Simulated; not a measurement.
LuIn3 (Cu3Au type)

Space group Pm-3m (No. 221); a = 4.520 Å, b = 4.520 Å, c = 4.520 Å, α = 90.00°, β = 90.00°, γ = 90.00°

| atom | site | symmetry | x | y | z |
|---|---|---|---|---|---|
| Lu | 1a | m-3m | 0.0000 | 0.0000 | 0.0000 |
| In | 3c | 4/mm.m | 0.0000 | 0.5000 | 0.5000 |

E(V) scan at fixed shape, V₀ the volume above. Symmetry pins the atoms to their sites.

All values below come from PBEsol (plane waves to 420 eV, PAW, scalar-relativistic). k mesh 10×10×10 (Γ-centred), Fermi-Dirac smearing 0.05 eV. E stands for the smeared free energy. LuIn3 is run without spin polarisation. LuIn3 was relaxed with its symmetry unable to fall. ΔE is measured from the relaxed starting cell. The last digit holds for this mesh only.

```csv
V (Å³/atom),ΔE (meV/atom)
19.397,163.4
20.321,84.5
21.244,34.6
22.168,8.0
23.092,0.0
24.015,6.9
24.939,25.7
25.863,53.9
26.786,89.5
```

What is the fitted pressure derivative B₀′?

4.6.

What bulk modulus B₀ follows from a third-order Birch-Murnaghan fit?

64.0 GPa. Check by three points about V = 23.092 Å³/atom, step 1.847: d²E/dV² ≈ (35 − 2·0 + 26) meV / 1.847² = 0.0179 eV/Å⁶, and V·d²E/dV² × 160.2 = 66.1 GPa.

(A scan under strain: stresses follow from slopes of the energy per volume, elastic moduli from its curvatures.)
